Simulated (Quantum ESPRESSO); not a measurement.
Field gradients of CaHClO from the PAW reconstruction of the field gradient on a scalar-relativistic PBE ground state (a modified build of Quantum ESPRESSO, JTH datasets), 30 Ha, k-mesh 7×7×3 through Γ:

```
CaClHO
1.0
    3.83114     0.00000     0.00000
   -1.91557     3.31787     0.00000
    0.00000     0.00000    10.00603
Ca H Cl O
2 2 2 2
Cartesian
  0.00000   2.21191  -0.01704
  1.91557   1.10596   4.98597
  0.00000   0.00000   1.66487
  0.00000   0.00000   6.66789
  0.00000   2.21191   3.18496
  1.91557   1.10596   8.18798
  0.00000   0.00000   0.68853
  0.00000   0.00000   5.69154
```
The cell was made here from a computed Materials Project entry: strained by +2 % along the unique axis and by -1 % across it, atoms relaxed (PBE without dispersion, pw.x of Quantum ESPRESSO, symmetry kept). The parent is CaHClO in P6₃mc; whether this form has been observed was not checked. Stability against distortions was not tested.

Vzz is the sum of three terms, each taken along its main axis: the smooth valence density, the ions (nucleus and frozen core) with the augmentation charges of all other spheres, and the all-electron minus smooth density in the atom's own sphere. The split hangs on the datasets.  Cores are frozen. Against all-electron runs on small test molecules, this scheme's |Vzz| missed by −3 to +1 % on H, −3 to −9 % on Cl, −2 to +6 % on O. Ca had no test against all-electron runs.

```csv
site,smooth valence density,ions and other spheres,own sphere,Vzz (a.u.)
"Ca (atoms 1, 2)",0.139,-0.136,?,?
"H (atoms 3, 4)",-1.338,1.762,?,?
"Cl (atoms 5, 6)",-0.083,0.095,?,?
"O (atoms 7, 8)",0.169,0.123,?,?
```

**Question.** Fill in the missing entries.

**Answer.** 
- Ca (atoms 1, 2), own sphere: 0.391
- Ca (atoms 1, 2), Vzz (a.u.): 0.394
- H (atoms 3, 4), own sphere: -0.004
- H (atoms 3, 4), Vzz (a.u.): 0.420
- Cl (atoms 5, 6), own sphere: 0.179
- Cl (atoms 5, 6), Vzz (a.u.): 0.191
- O (atoms 7, 8), own sphere: 0.903
- O (atoms 7, 8), Vzz (a.u.): 1.194
